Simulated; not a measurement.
Geometry optimisation: input, command and trajectory.

```yaml
crystal:
  lattice:
    - [4.3896472141, 0.0, 0.0]
    - [-2.194823607, 3.5969173287, 0.0]
    - [0.0, 0.0, 2.6321178525]
  atoms:
    - { symbol: Li, position: [0.3310964564, 0.6626257591, 0.5] }
    - { symbol: Li, position: [0.6689035436, 0.3373742409, 0.5] }
    - { symbol: Pd, position: [0.0, 0.0, 0.0] }
basis:
  ecutwfc: 420
kpoints:
  mp_grid: { grid: [12, 12, 20] }
hamiltonian:
  xc: pbesol
scf:
  occupations: { method: gaussian, width: 0.1 }
output:
  forces: true
  stress: true
  eigenvalues: true
relax:
  adjacent_minimum: "off"
  f_tol: 0.008
  max_steps: 40
  cell: { stress_tol: 0.015, fix: [a, angles] }
```

```bash
dft run input.yaml --threads 1 --pin off --max-ram 2560MiB --backend cpu --events-out ev --progress --plain --runs-dir out
```

Computed with an electronic-structure code, DFT PBEsol, scalar-relativistic, plane waves, PAW.

Of 5 frames 4 are shown, positions in Å and forces in eV/Å; the SCF threshold varies from step to step. Steps run on the plane waves of an earlier cell, with a Pulay correction in the pressure. The basis is chosen afresh for the last frame, the zero of the energies, and at times for earlier ones too; energy and pressure can step there, also at an unchanged geometry. Where two frames share a geometry here, they differ by under 2 meV/atom and 0.3 GPa.

```xyz
3
Lattice="4.3896 0.0000 0.0000 -2.1948 3.5969 0.0000 0.0000 0.0000 2.6321" Properties=species:S:1:pos:R:3:forces:R:3 pbc="T T T" step=1 free_energy_over_end_meV_per_atom=0.93 pressure_GPa=-0.44
Li   -0.0009    2.3834    1.3161    0.0049   -0.0281    0.0000
Li    2.1958    1.2135    1.3161   -0.0049    0.0281    0.0000
Pd    0.0000    0.0000    0.0000    0.0000    0.0000    0.0000
3
Lattice="4.3896 0.0026 0.0000 -2.1927 3.5886 0.0000 0.0000 0.0000 2.6628" Properties=species:S:1:pos:R:3:forces:R:3 pbc="T T T" step=2 free_energy_over_end_meV_per_atom=0.06 pressure_GPa=-1.20
Li    0.0015    2.3723    1.3314   -0.0029    0.0007    0.0000
Li    2.1955    1.2189    1.3314    0.0029   -0.0007    0.0000
Pd    0.0000    0.0000    0.0000    0.0000    0.0000    0.0000
3
Lattice="4.3896 0.0047 0.0000 -2.1909 3.5818 0.0000 0.0000 0.0000 2.6605" Properties=species:S:1:pos:R:3:forces:R:3 pbc="T T T" step=3 free_energy_over_end_meV_per_atom=0.02 pressure_GPa=-1.07
Li    0.0019    2.3685    1.3303   -0.0013   -0.0011    0.0000
Li    2.1968    1.2181    1.3303    0.0013    0.0011    0.0000
Pd    0.0000    0.0000    0.0000    0.0000    0.0000    0.0000
3
Lattice="4.3896 0.0062 0.0000 -2.1897 3.5772 0.0000 0.0000 0.0000 2.6605" Properties=species:S:1:pos:R:3:forces:R:3 pbc="T T T" step=5 free_energy_over_end_meV_per_atom=0.00 pressure_GPa=-1.02
Li    0.0021    2.3655    1.3303   -0.0001   -0.0002    0.0000
Li    2.1978    1.2180    1.3303    0.0001    0.0002    0.0000
Pd    0.0000    0.0000    0.0000    0.0000    0.0000    0.0000
```

It took 2.2 min on 1 thread of Arm Neoverse V2, on a shared host, peak memory 0.74 GiB.